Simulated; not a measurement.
SiC3:
```
CELL_PARAMETERS angstrom
      2.78338     0.00000     0.00000
      0.00000     2.78338     0.00000
      0.00000     0.00000     4.09706
ATOMIC_POSITIONS crystal
  C  0.00000 0.00000 0.00000
  C  0.00000 0.50000 0.78938
  Si 0.50000 0.50000 0.50000
  C  0.50000 0.00000 0.21062
```

Cartesian axes are those of the cell as given.

Q: Give the high-frequency dielectric tensor and the Born effective charge tensors of the independent atoms from DFPT, plane-wave PAW PBEsol.

A: 
ε∞:
```
7.16  0.00  0.00
0.00  7.16  0.00
0.00  0.00  7.33
```
Z* of atom 1 (C), rows: field, columns: displacement, in e:
```
0.97  0.00  0.00
0.00  0.97  0.00
0.00  0.00  0.66
```
Z* of atom 2 (C), rows: field, columns: displacement, in e:
```
-1.95   0.00   0.00
 0.00  -1.51   0.00
 0.00   0.00  -1.58
```
Z* of atom 3 (Si), rows: field, columns: displacement, in e:
```
2.49  0.00  0.00
0.00  2.49  0.00
0.00  0.00  2.49
```

Space group P-4m2. The start of the workflow was typed in or built on a structure type; neither database checked (COD, Materials Project) lists it. Whether it is the stable phase at ambient conditions was not checked. Symmetry was held in the PBEsol relaxation; its stability against distortions is not shown here. Its formation energy is positive at this level, so the cell may be metastable or incomplete.

Potentials: the earlier of the program's two PAW sets. The files were generated under PBE; for other functionals the program regenerates the frozen cores, and for LDA and PBEsol the local potential too.
